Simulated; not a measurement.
Values for one crystal, relaxed and computed with plane-wave PAW PBEsol; other levels are named.

| Item | Result |
|---|---|
| Volume per atom | 33.36 Å³ |
| Electronic character | metallic (no gap) |
| Elastic constants (relaxed ions, GPa) | C11 = 130, C12 = 15.7, C44 = 5.7 |
| Debye temperature from the elastic constants | 135 K |
| Bulk modulus (Birch–Murnaghan fit) | 53.4 GPa |
| Pressure derivative B′ | 4.8 |
| Gap with spin–orbit coupling | none (metallic) |

Q: Which compound is it?
A) Bi, simple cubic
B) Ir, simple cubic
C) Pt, diamond
D) Ag, simple cubic

A: A, Bi, simple cubic

Space group Pm-3m (simple cubic). The start of the workflow was typed in or built on a structure type; neither database checked (COD, Materials Project) lists it. It is not the phase usual at ambient conditions (space group No. 166). The cell was relaxed with PBEsol under the symmetry of its start; whether a distortion lowers the energy is not shown. As this level gives no gap, shear constants depend on the k-mesh and smearing (Fermi–Dirac, 0.1 eV here). Scalar-relativistic: spin–orbit coupling is off unless named, which matters more the heavier the elements.

Potentials: the earlier of the program's two PAW sets. The files were generated under PBE; for other functionals the program regenerates the frozen cores, and for LDA and PBEsol the local potential too.
